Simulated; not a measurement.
An input:

Input:
```yaml
crystal:
  lattice:
    - [3.8062054845, 2.7252271065, 0.0]
    - [-3.8062054845, 2.7252271065, 0.0]
    - [-2.9301900606, 0.0, 4.3495337815]
  atoms:
    - { symbol: V, position: [0.3606587618, 0.3606587618, 0.0] }
    - { symbol: Bi, position: [0.9249783725, 0.9249783725, 0.5] }
    - { symbol: O, position: [0.062240718, 0.3209172787, 0.660559422] }
    - { symbol: O, position: [0.7343276728, 0.3469631914, 0.0363436536] }
    - { symbol: O, position: [0.3469631914, 0.7343276728, 0.9636563464] }
    - { symbol: O, position: [0.3209172787, 0.062240718, 0.339440578] }
kpoints:
  mp_grid: { grid: [7, 7, 7] }
basis: { xc_grid: 2 }
hamiltonian:
  xc: pbesol
  pseudopotentials: { kind: paw }
scf:
  occupations: { method: gaussian, width: 0.01 }
relax:
  f_tol: 0.002
  max_steps: 60
  cell: { stress_tol: 0.015 }
output: { eigenvalues: true }
```

### Question
How many symmetry operations and irreducible k-points will the run report?

### Answer
2 operations, 100 of 343 k-points.

### Question
With a cutoff of 420 eV, how many plane waves at Γ?

### Answer
1767.

It took very roughly 4 core-minutes on shared server cores.

Space group C2. The first step of the workflow began from a Materials Project structure, measured or hypothetical; the Crystallography Open Database copy checked does not list it. It is not the phase usual at ambient conditions (monoclinic clinobisvanite, a distorted scheelite). The cell was relaxed with PBEsol under the symmetry of its start; whether a distortion lowers the energy is not shown. The run is not spin-polarised. No Hubbard U is applied. Spin–orbit coupling is left out wherever it is not named.

Potentials: the later of the program's two PAW sets.

The program is a plane-wave DFT code.
